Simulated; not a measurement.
MOF-5 (IRMOF-1, C24H12O13Zn4, pores empty) in space group Fm-3m (No. 225; Pearson symbol cF424) under volume change, PBE+D3(BJ) (plane waves, PAW), atoms relaxed at each volume in a fixed cubic cell.

```tsv
V (Å³/atom)	E − E(relaxed) (meV/atom)	P (GPa)	gap on the k-mesh (eV)
37.869	19.6	1.80	3.39
39.118	8.3	1.11	3.46
40.366	2.0	0.52	3.53
41.615	0.0	0.00	3.60
42.863	1.8	-0.44	3.62
44.111	6.8	-0.83	3.60
45.360	14.6	-1.16	3.58
```

Problem. What does a third-order Birch–Murnaghan fit give for V₀, B₀ and B′?

Solution. V₀ = 41.62 Å³/atom, B₀ = 15.9 GPa, B′ = 3.8.

MOF-5 is a metal–organic framework of Zn4O nodes joined by benzene-1,4-dicarboxylate. Whether it is the stable phase at ambient conditions was not checked. The cell was relaxed with PBE+D3(BJ) under the symmetry of its start; whether a distortion lowers the energy is not shown.

Potentials: the later of the program's two PAW sets.
